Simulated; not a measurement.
An input:

Input:
```yaml
crystal:
  lattice:
    - [-3.9880965064, 3.9880965064, 3.9880965064]
    - [3.9880965064, -3.9880965064, 3.9880965064]
    - [3.9880965064, 3.9880965064, -3.9880965064]
  atoms:
    - { symbol: Hg, position: [0.9194368886, 0.1694368886, 0.75] }
    - { symbol: Hg, position: [0.5805631114, 0.3305631114, 0.25] }
    - { symbol: Hg, position: [0.75, 0.9194368886, 0.1694368886] }
    - { symbol: Hg, position: [0.25, 0.5805631114, 0.3305631114] }
    - { symbol: Hg, position: [0.1694368886, 0.75, 0.9194368886] }
    - { symbol: Hg, position: [0.3305631114, 0.25, 0.5805631114] }
    - { symbol: S, position: [0.5, 0.0, 0.9151342072] }
    - { symbol: S, position: [0.5848657928, 0.5848657928, 0.5848657928] }
    - { symbol: S, position: [0.0, 0.9151342072, 0.5] }
    - { symbol: S, position: [0.9151342072, 0.5, 0.0] }
    - { symbol: F, position: [0.5, 0.0, 0.4323772702] }
    - { symbol: F, position: [0.0676227298, 0.0676227298, 0.0676227298] }
    - { symbol: F, position: [0.0, 0.4323772702, 0.5] }
    - { symbol: F, position: [0.4323772702, 0.5, 0.0] }
kpoints:
  mp_grid: { grid: [5, 5, 5] }
basis: { xc_grid: 2 }
hamiltonian:
  xc: lda
  pseudopotentials: { kind: paw }
scf:
  occupations: { method: gaussian, width: 0.01 }
relax:
  f_tol: 0.002
  max_steps: 60
  cell: { stress_tol: 0.015 }
output: { eigenvalues: true }
```

### Question
How many symmetry operations and irreducible k-points will the run report?

### Answer
12 operations, 11 of 125 k-points.

### Question
With a cutoff of 420 eV, how many plane waves at Γ?

### Answer
4921.

It took roughly 110 core-seconds on shared server cores.

Space group I2_13. The workflow started from a Materials Project entry (that database holds measured and hypothetical structures alike); the Crystallography Open Database files this formula in space group No. 199, but the cells were not matched. Its standing as an ambient phase is unchecked. The LDA relaxation kept the symmetry of its start; its stability against distortions is not shown here. Spin–orbit coupling is left out wherever it is not named.

Potentials: the later of the program's two PAW sets.

The program is a plane-wave DFT code.
